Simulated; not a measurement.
Polymorphs of Hg, each relaxed with plane-wave PAW PBEsol:

A: bcc (W type) (Im-3m)
a = 3.6300 Å, b = 3.6300 Å, c = 3.6300 Å, α = 90.00°, β = 90.00°, γ = 90.00°

| atom | site | symmetry | x | y | z |
|---|---|---|---|---|---|
| Hg | 2a | m-3m | 0.0000 | 0.0000 | 0.0000 |

B: simple rhombohedral (R-3m)
a = b = 3.5415 Å, c = 6.5865 Å, α = β = 90.00°, γ = 120.00°

```tsv
atom	site	symmetry	x	y	z
Hg	3a	-3m	0.0000	0.0000	0.0000
```

**Question.** Put the candidates in order of energy per atom at 0 K, lowest first, for PBEsol.

**Answer.** B (+0 meV/atom), A (+9 meV/atom)

Not the usual ambient phase: A. Gas or liquid at ambient conditions: A; B. All cells were relaxed under the symmetry of their starts (and spin orders); stability against distortions was not tested throughout. Spin–orbit coupling is left out wherever it is not named.

Energies hold the estimated change up to a 700 eV cutoff; steps of a few meV lie near the error of the meshes.

Potentials: the later of the program's two PAW sets.
